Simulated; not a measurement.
# RaTe (zincblende structure)

Method: PBEsol, scalar-relativistic; no spin polarisation; PAW, 600 eV, 8×8×8 k-mesh, Gaussian smearing of 0.05 eV. The datasets are the program's generated set soft_2.

```
Ra Te
1.0
     0.00000    3.95761    3.95761
     3.95761    0.00000    3.95761
     3.95761    3.95761    0.00000
Ra Te
1 1
Direct
  0.00000 0.00000 0.00000
  0.25000 0.25000 0.25000
```

This is a trial structure: the heavier alkaline earths' oxides and chalcogenides take the rock-salt structure.

The cell above was scaled in volume, its shape and atoms being fixed by the lattice's symmetry. Energies are counted from the cell above.

```
V (Å³/atom)  ΔE (meV/atom)  P (GPa)  gap on the mesh (eV)
      59.51              ?        ?                     ?
      60.75            1.5     0.39                  2.05
      61.99            0.0     0.00                  2.03
      63.23            1.4    -0.36                  2.02
      64.47            5.5    -0.68                  2.00
```

Problem. Fill in the withheld row.

Solution. ΔE (meV/atom): 6.2, P (GPa): 0.83, gap on the mesh (eV): 2.06.

Problem. What do the points give for the equilibrium volume, the bulk modulus and its pressure derivative (third-order Birch–Murnaghan)?

Solution. V0 = 61.98 Å³/atom, B0 = 18.8 GPa, B0′ = 4.2.

B0·V0 = 18.8 GPa × 61.98 Å³ = 7.26 eV/atom sets the scale: near the minimum ΔE ≈ ½ B0 V0 x², with x = V/V0 − 1, and a pressure of 0.19 GPa squeezes the volume by about 1 %. At the ends of the curve: x = −4.0 % predicts 5.8 meV/atom and the run gives 6.2; x = +4.0 % predicts 5.9 meV/atom and the run gives 5.5. The lopsidedness is anharmonic: atoms resist being pushed together more than being pulled apart.

Kohn–Sham gaps of semilocal functionals lie under measured ones, often by a third or more. These numbers lack spin–orbit coupling.

Timing: 5 of the runs behind this (PBEsol single point; inputs of 2 atoms) took 3.9 to 17 s of wall time each (median 4.3 s), on 4 threads (processor not recorded). The program was a development build.
